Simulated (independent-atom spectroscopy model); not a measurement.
## Ti₂SnC: calculated X-ray and electron spectroscopy data

Density 6.311 g/cm³ (from a DFT-relaxed cell); formula mass 226 g/mol; mass fractions Ti 42.3 %, Sn 52.4 %, C 5.3 %.

**X-ray optical constants.** Calculated from Henke scattering factors for independent atoms, n = 1 − δ + iβ; rough below about 100 eV and near edges. The attenuation length counts photoabsorption alone, and no critical angle is given where β exceeds 0.3 δ.

```
hν (eV)          δ          β  attenuation length (μm)  critical angle (°)
  91.84  6.058e-02  4.226e-02                   0.0254                   –
  392.4  2.917e-03  9.201e-04                    0.273                   –
    956  1.086e-03  5.072e-04                    0.203                   –
   1150  7.986e-04  2.683e-04                    0.320                   –
   1740  3.603e-04  6.590e-05                    0.861                1.54
   4690  4.684e-05  7.305e-06                     2.88               0.555
 5414.7  3.725e-05  6.925e-06                     2.63               0.495
 8047.8  1.797e-05  1.655e-06                     7.41               0.343
 9251.7  1.364e-05  9.851e-07                     10.8               0.299
  13800  6.105e-06  2.171e-07                     32.9               0.200
```

The total electron density is 1.68 per Å³.

**X-ray fluorescence.** Simulated primary fluorescence of a thick homogeneous sample (Sherman equation, xraylib cascade cross sections); no secondary enhancement or detector response. Only a fixed set of main lines is modelled (Kα, Kβ; from Sc Lℓ, Lη, Lα, Lβ1-4,6,15, Lγ1-3; from Gd Mα and Mβ, which are rough), and Siegbahn partners within 80 eV are merged at their weighted mean. Lines under 1 keV or 0.3 % are left out.

Conditions: 59.54 keV photons, incidence 90°, take-off 30° from the surface.

```
energy (keV)  assignment  relative intensity  depth (μm)
      25.044      Sn Kα2                52.4          68
      25.271      Sn Kα1               100.0          70
      28.471    Sn Kβ1,3                36.6          91
      29.111      Sn Kβ2                 7.2          95
```

The depth is the 1/e sampling depth of each line in this geometry.

**Core-loss edges.** Calculated core-loss signals from Born partial cross sections, each subshell integrated from its own tabulated edge; fine structure, white lines and giant resonances are missing. Listed are K, p, d and f edges from 35 to 3200 eV; where a pair is split by more than 0.35 of the window only the lower edge is given, and overlap of windows is ignored.

Conditions: 200 keV beam, collection semi-angle 20 mrad, window 50 eV.

```
edge (eV)  assignment  relative intensity  cross section (b)
       84     Sn N2,3               100.0              23600
      284         C K                15.7               3700
      454     Ti L2,3                38.8               4580
      485     Sn M4,5                22.6               5340
      715       Sn M3                 2.0                476
```

**Photoelectron survey.** Simulated survey. Each area is atoms × Dirac-Hartree-Slater cross section × dipole angular factor (unpolarised light) × TPP-2M mean free path, with flat transmission and tabulated elemental binding energies, so there are no chemical shifts. The TPP-2M gap parameter is set to 0, which shortens the paths if the solid is an insulator. Listed are full shells bound by more than 14 eV, with kinetic energy above 150 eV and area above 1 % of the strongest (a doublet is listed only if both partners pass the cuts on binding and kinetic energy, and then whole if its stronger partner passes 1 %); Auger lines and the 2s levels of N, O and F are left out, and shallow levels are bands in real solids.

Conditions: photon energy 1253.6 eV, 45° between source and analyser.

| binding energy (eV) | assignment | relative intensity |
| --- | --- | --- |
| 23.9 | Sn 4d5/2 | 14.7 |
| 24.9 | Sn 4d3/2 | 10.1 |
| 32.6 | Ti 3p | 14.9 |
| 58.7 | Ti 3s | 7.0 |
| 83.6 | Sn 4p | 19.6 |
| 137.1 | Sn 4s | 5.3 |
| 284.2 | C 1s | 7.2 |
| 453.8 | Ti 2p3/2 | 70.1 |
| 460.2 | Ti 2p1/2 | 36.0 |
| 484.9 | Sn 3d5/2 | 100.0 |
| 493.2 | Sn 3d3/2 | 68.3 |
| 560.9 | Ti 2s | 31.4 |
| 714.6 | Sn 3p3/2 | 39.7 |
| 756.5 | Sn 3p1/2 | 18.0 |
| 884.7 | Sn 3s | 9.8 |
